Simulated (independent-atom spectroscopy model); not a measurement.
# Cs₂TlAgBr₆: neutron scattering length density

Material: Cs₂TlAgBr₆, density 5.07 g/cm³ (from a DFT-relaxed cell). Computed from tabulated neutron scattering lengths and cross sections; absorption goes as the wavelength, and magnetic scattering is left out.

Input settings:

```yaml
task: "neutron"
elements: ["Cs", "Tl", "Ag", "Br"]
counts: [2, 1, 1, 6]
density: 5.07   # g/cm^3
wavelength: 0.5   # A
hydrogen: "none present"
```

Wavelength 0.5 Å.

| Property | Result |
| --- | --- |
| Scattering length density | 1.91 × 10⁻⁶ Å⁻² |
| Critical q | 0.00981 Å⁻¹ |
| Absorption coefficient | 0.133 cm⁻¹ |
| Incoherent coefficient | 0.00523 cm⁻¹ |
| N × coherent cross section (no crystal structure) | 0.162 cm⁻¹ |
| 1/e length, absorption and incoherent | 72.2 mm |
| X-ray scattering length density at Cu Kα (rₑNΣf₁, Henke) | 35.7 × 10⁻⁶ Å⁻² |
